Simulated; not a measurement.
## From barrier to diffusion: Li in P

Theory: DFT PBE+D3(BJ), scalar-relativistic, plane waves, PAW. (420 eV cutoff, 4×4×4 k-mesh, shifted by half a step, Gaussian smearing of 0.10 eV, no spin polarisation)

Host crystal, relaxed:

```yaml
crystal:
  lattice:
    - [1.66126, -5.09576, 0.00000]
    - [1.66126, 5.09576, 0.00000]
    - [0.00000, 0.00000, 4.16686]
  atoms:
    - { symbol: P, position: [0.10638, 0.89362, 0.92810] }
    - { symbol: P, position: [0.60638, 0.39362, 0.57190] }
    - { symbol: P, position: [0.89362, 0.10638, 0.07190] }
    - { symbol: P, position: [0.39362, 0.60638, 0.42810] }
```

In a supercell of 24 host sites, interstitial Li hops to an equivalent place, moving 1.73 Å. Climbing-image nudged elastic band at fixed cell; the order of the saddle wasn't checked, and the small cell leaves errors of about a tenth of an eV. 

A cell with an odd number of electrons and no spin polarisation is a metal by construction and may be lower with spin.

| image | path (Å) | E − E(0) (eV) |
| --- | --- | --- |
| 0 | 0.00 | 0.000 |
| 1 | 0.49 | 0.068 |
| 2 | 0.97 | 0.132 |
| 3 | 1.47 | 0.061 |
| 4 | 1.96 | 0.000 |

Problem. What are the barriers forward and back, and what attempt frequency does the shape suggest?

Solution. Forward 0.13 eV, back 0.13 eV, the ends being level. For a sinusoidal profile E_b sin²(πx/l), with the Li atom alone moving, ν = (1/l)√(E_b/2m) = 5.5×10¹² s⁻¹, within an order of magnitude of the customary 10¹³ s⁻¹; a true prefactor needs the vibrations at the minimum and at the saddle.

Problem. With ν = 10¹³ s⁻¹, give the forward jump rate along this one path, the wait 1/k for that jump, the diffusivity D ≈ l²k and the distance √(Dt) covered in an hour at 300, 600 and 1000 K, taking the host as solid throughout.

Solution. k = ν exp(−E_b/k_BT):
```csv
T (K),k (1/s),wait (s),D (cm²/s),√(Dt) in 1 h (nm)
300,6.0×10¹⁰,1.7×10⁻¹¹,1.8×10⁻⁵,2.6×10⁶
600,7.8×10¹¹,1.3×10⁻¹²,2.3×10⁻⁴,9.2×10⁶
1000,2.2×10¹²,4.6×10⁻¹³,6.5×10⁻⁴,1.5×10⁷
```

D = l²k holds for six equivalent jumps in three dimensions (z l²k/6) and is a scale otherwise. Long-range transport needs a connected net of such jumps, and traps slow it. D is that of an interstitial already there. An error of 0.1 eV in the barrier changes k by a factor of 48 at 300 K and 3.2 at 1000 K.

Cost: 1 run of about 41 core-minutes, on Arm Neoverse V1 (shared hosts).